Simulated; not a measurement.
C in space group Fd-3m (No. 227; C on 32e) under volume change, the unnamed program at the PBE level (PAW), atoms relaxed at each volume in a fixed cubic cell.

| V (Å³/atom) | E − E(relaxed) (meV/atom) | P (GPa) | gap on the k-mesh (eV) |
|---|---|---|---|
| 12.061 | 62.1 | 17.98 | 2.12 |
| 12.458 | [?] | [?] | [?] |
| 12.856 | 6.2 | 5.15 | 2.24 |
| 13.254 | 0.0 | -0.01 | 2.28 |
| 13.651 | 5.7 | -4.47 | 2.32 |
| 14.049 | [?] | [?] | [?] |
| 14.446 | 46.6 | -11.65 | 2.41 |

Task: Complete the blanks.

Result: 
- 14.049, E − E(relaxed) (meV/atom): 21.7
- 14.049, P (GPa): -8.33
- 14.049, gap on the k-mesh (eV): 2.37
- 12.458, E − E(relaxed) (meV/atom): 26.2
- 12.458, P (GPa): 11.10
- 12.458, gap on the k-mesh (eV): 2.21

Task: What does a third-order Birch–Murnaghan fit give for V₀, B₀ and B′?

Result: V₀ = 13.25 Å³/atom, B₀ = 159 GPa, B′ = 3.8.

Task: How does the gap respond to pressure on average, by a straight-line fit of the gap against ln V over all seven volumes?

Result: dE_g/d ln V ≈ 1.5 eV, so dE_g/dP = −(dE_g/d ln V)/B₀ ≈ -9.6 meV/GPa (for the gap sampled on this mesh).

The start of the workflow was typed in or built on a structure type. It is T-carbon, in which a C₄ tetrahedron stands on each site of the diamond lattice, and not diamond itself. The PBE relaxation kept the symmetry of its start; its stability against distortions is not shown here.

Potentials: the later of the program's two PAW sets.
